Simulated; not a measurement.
Crystals of one structure type (anti-fluorite) and one family of elements, relaxed and computed with DFT-PBEsol with PAW potentials; HSE06 gaps on those cells.

| crystal | gap (eV) | HSE06 gap (eV) |
|---|---|---|
| K2O | 1.87 | 3.21 |
| Rb2Te | 1.90 | 2.74 |
| Na2O | 1.97 | 3.44 |
| Li2Te | 2.35 | ? |
| K2S | 2.35 | 3.39 |
| Li2Se | 2.82 | 3.80 |
| Li2O | 4.88 | 6.64 |

Problem. Fit a straight line to E_g(HSE06) against E_g and predict the withheld value.

Solution. Least squares on the 6 shown rows: E_g(HSE06) = 1.185 × E_g + (0.751), with a scatter of 0.25. For Li2Te this gives 3.54. The run itself gave 3.16, a miss larger than the typical scatter, but Na2O lies almost as far from the line. The PBEsol gap alone doesn't fix the HSE06 gap: K2O and Rb2Te have nearly equal PBEsol gaps, yet 3.21 and 2.74 eV with HSE06.

Standing as an ambient phase not checked: Rb2Te, anti-fluorite. All cells were relaxed under the symmetry of their starts (and spin orders); stability against distortions was not tested throughout. Scalar-relativistic: spin–orbit coupling is off unless named, which matters more the heavier the elements.

Potentials: the later of the program's two PAW sets.
